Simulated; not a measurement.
CeS:
```yaml
crystal:
  lattice:
    - [0.00000, 2.84250, 2.84250]
    - [2.84250, 0.00000, 2.84250]
    - [2.84250, 2.84250, 0.00000]
  atoms:
    - { symbol: Ce, position: [0.00000, 0.00000, 0.00000] }
    - { symbol: S, position: [0.50000, 0.50000, 0.50000] }
```

Relaxed with r²SCAN. Special points in fractions of this cell's reciprocal vectors: Γ (0.000, 0.000, 0.000); X (0.500, 0.000, 0.500); U (0.625, 0.250, 0.625); K (0.375, 0.375, 0.750); L (0.500, 0.500, 0.500); W (0.500, 0.250, 0.750).

Problem. List the band energies nearest the Fermi level at these points for the unnamed program at the r²SCAN with spin–orbit coupling level (PAW).

Solution. In eV from the Fermi level; about four levels below and three above (degenerate sets whole), none deeper than 8.9 eV; points with the same levels are listed once.

```tsv
k	below	above
Γ	-3.65 -3.65 -3.65 -3.65 -0.01 -0.01	0.17 0.17 0.17 0.17
X	-3.60 -3.60 -2.06 -2.06	0.23 0.23 0.28 0.28
U	-4.17 -4.17 -0.74 -0.74	0.17 0.17 0.26 0.26
L	-5.28 -5.28 -0.01 -0.01	0.17 0.17 0.25 0.25
W	-0.14 -0.14 -0.11 -0.11	0.27 0.27 0.46 0.46
```

Space group Fm-3m (rock salt). The workflow started from a Materials Project entry (that database holds measured and hypothetical structures alike); the Crystallography Open Database files this formula in space group No. 225, but the cells were not matched. Its standing as an ambient phase is unchecked. The r²SCAN relaxation kept the symmetry of its start; of distortions, only those at the zone centre were tested. No spin polarisation was allowed. The 4f shell is in the valence. No Hubbard U is applied.

Potentials: the later of the program's two PAW sets.
